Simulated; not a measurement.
Si3N4 in space group Fd-3m (No. 227; Si on 16c, Si on 8b, N on 32e) under volume change, DFT-r²SCAN with PAW potentials, atoms relaxed at each volume in a fixed cubic cell.

| V (Å³/atom) | E − E(relaxed) (meV/atom) | P (GPa) | gap on the k-mesh (eV) |
|---|---|---|---|
| 7.506 | 78.7 | 36.77 | 4.45 |
| 7.753 | [?] | [?] | [?] |
| 8.001 | 7.9 | 10.44 | 4.16 |
| 8.248 | 0.0 | 0.01 | 4.03 |
| 8.495 | [?] | [?] | [?] |
| 8.743 | 27.0 | -16.61 | 3.77 |
| 8.990 | 57.8 | -23.17 | 3.66 |

Problem. Some entries are withheld; supply them.

Solution. 
- 7.753, E − E(relaxed) (meV/atom): 33.1
- 7.753, P (GPa): 22.61
- 7.753, gap on the k-mesh (eV): 4.30
- 8.495, E − E(relaxed) (meV/atom): 7.1
- 8.495, P (GPa): -8.94
- 8.495, gap on the k-mesh (eV): 3.90

Problem. What does a third-order Birch–Murnaghan fit give for V₀, B₀ and B′?

Solution. V₀ = 8.25 Å³/atom, B₀ = 321 GPa, B′ = 4.1.

Problem. How does the gap respond to pressure near equilibrium?

Solution. dE_g/d ln V ≈ -4.4 eV, so dE_g/dP = −(dE_g/d ln V)/B₀ ≈ 14 meV/GPa (for the gap sampled on this mesh).

The r²SCAN relaxation kept the symmetry of its start; of distortions, only those at the zone centre were tested.

Potentials: the earlier of the program's two PAW sets. The files were generated under PBE; for other functionals the program regenerates the frozen cores, and for LDA and PBEsol the local potential too.
